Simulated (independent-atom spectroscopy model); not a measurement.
Zn₃Pt: electron backscattering and penetration

Material: Zn₃Pt, density 11.63 g/cm³ (from a DFT-relaxed cell). Monte Carlo simulation with 6000 electron tracks, free-atom Dirac elastic cross sections and the Joy-Luo stopping power; no straggling, secondaries or channelling.

Beam tilt 30° from the normal.

```tsv
beam (keV)	backscatter coefficient	mean exit energy / beam energy	depth holding 99 % of tracks (nm)	median deposition depth (nm)	radius holding 90 % of exits (nm)
2	0.40	0.72	27	7.3	13
15	0.43	0.75	510	140	280
20	0.43	0.76	800	230	440
```

Run: 0.85 s of CPU time on 1 thread of Intel(R) Xeon(R) Processor @ 2.60GHz (shared host), peak memory 0.87 GiB.
